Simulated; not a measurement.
In the unnamed program at the r²SCAN level (PAW), B$_{2}$O$_{3}$ in the trigonal phase (P3_121; B on 6c, O on 6c, O on 3a) relaxes to a = 4.344 Å, c = 8.393 Å. B has 3 nearest neighbours from 1.36 Å (trigonal planar); O on 6c has 2 nearest neighbours from 1.37 Å (bent); O on 3a has 2 nearest neighbours from 1.36 Å (bent). Against the elements it lies at -2519 meV/atom, with no fitted shifts.

The Kohn–Sham gap is 7.35 eV (indirect).

The workflow started from a Materials Project entry (that database holds measured and hypothetical structures alike); the Crystallography Open Database files this formula in space group No. 152, but the cells were not matched. Its standing as an ambient phase is unchecked. The cell was relaxed with r²SCAN under the symmetry of its start; its stability against distortions is not shown here. The references are the lowest solids computed at this level, not always the standard phases (solids in place of the gases).

Potentials: the later of the program's two PAW sets.
